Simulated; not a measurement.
**NdN and its competing phases**

Method: DFT PBE, scalar-relativistic, plane waves, PAW, and for the lanthanide a 4f-in-core norm-conserving potential. All cells share a 660 eV cutoff and Γ-centred k meshes spaced at most about 0.3 Å⁻¹ (about 0.25 or finer for metals, 2π included). No spin polarisation.

Formation energies are uncorrected and refer to the elements' standard structures at the same level (N₂ as a molecule).

Temperature and zero-point effects are left out.

The competitors are the elements and 1 reference phase of this chemical system (from databases or known types: NdN), relaxed at the same level; other known phases may be missing.

The candidate was reached from: random cell.

```cif
data_structure
_symmetry_space_group_name_H-M 'P 1'
_symmetry_Int_Tables_number 1
_cell_length_a 3.8955
_cell_length_b 3.8955
_cell_length_c 3.8955
_cell_angle_alpha 60.000
_cell_angle_beta 60.000
_cell_angle_gamma 60.000
_cell_volume 41.80
loop_
_atom_site_label
_atom_site_type_symbol
_atom_site_fract_x
_atom_site_fract_y
_atom_site_fract_z
_atom_site_occupancy
Nd1 Nd 0.50000 0.50000 0.50000 1
N1 N 0.25000 0.25000 0.25000 1
```

Problem. Is it stable, and against what?

Solution. Not the lowest form: another structure of the same formula lies lower. Its formation energy is -1.193 eV/atom. The lowest competing phase at this composition is this:

| phase | space group | source | share of atoms | ΔE_f (eV/atom) |
| --- | --- | --- | --- | --- |
| NdN | Fm-3m (No. 225) | Materials Project | 1.0000 | -1.329 |

The candidate lies 136 meV/atom above this phase. The candidate matches no cell in the subsets of the Crystallography Open Database and the Materials Project at hand. It is metastable at best. Whether it is a true minimum wasn't tested by phonons. It has the zinc blende type.

The lanthanide is trivalent by construction, without f bands, f moments or other valences. The reference runs of the other elements, and any phases without the lanthanide, used 420 eV, which shifts energies against them by under 10 meV/atom. The lanthanide's reference is the lowest of its hcp, dhcp and fcc cells.
